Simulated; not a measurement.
## From formation energies to a reaction energy: Al2C3

All numbers below come from DFT PBE, scalar-relativistic, plane waves, PAW. All cells share a 420 eV cutoff and Γ-centred k meshes spaced at most about 0.3 Å⁻¹ (about 0.25 or finer for metals, 2π included). No spin polarisation.

The zero of energy is the elements' standard structures at the same level; no fitted shifts are applied.

All energies are static (0 K, no zero-point motion). No dispersion correction is applied, so the spacing and binding between layers, chains or molecules are poorly described (Al2C3 P1). The reference form of C is held partly by dispersion forces, which this level lacks.

A trial structure of Al2C3 (reached from: a relaxed cell, shaken at random and relaxed again; relaxed: space group P1 (No. 1), a = 2.515 Å, b = 4.353 Å, c = 13.594 Å, α = 86.2°, β = 89.0°, γ = 90.0°) has a formation energy of 0.383 eV/atom. It holds C–C nets (shortest 1.45 Å). At its composition the lowest mixture among the elements and 1 reference phase computed alike (others may be missing) consists of these:

```json
{"phase": "C (solid)", "source": "element", "ΔE_f (eV/atom)": "0.000"}
{"phase": "Al4C3 (R-3m)", "source": "COD", "ΔE_f (eV/atom)": "-0.089"}
```

Problem. Write the balanced decomposition and find its energy per atom, per formula unit and per mole of formula units.

Solution. Balancing Al and C gives 2 Al2C3 → 3 C + Al4C3. The left side holds 10 atoms, and the products take 3/10 (C) and 7/10 (Al4C3) of them. The mixture therefore lies at 3/10 × (0.000) + 7/10 × (-0.089) = -0.062 eV/atom. The reaction energy is -0.062 − (0.383) = -0.445 eV/atom. Times 5 atoms that is -2.225 eV per Al2C3, and times 96.485 it is -215 kJ per mole of Al2C3. Decomposition is downhill, so the trial structure is unstable against this mixture.
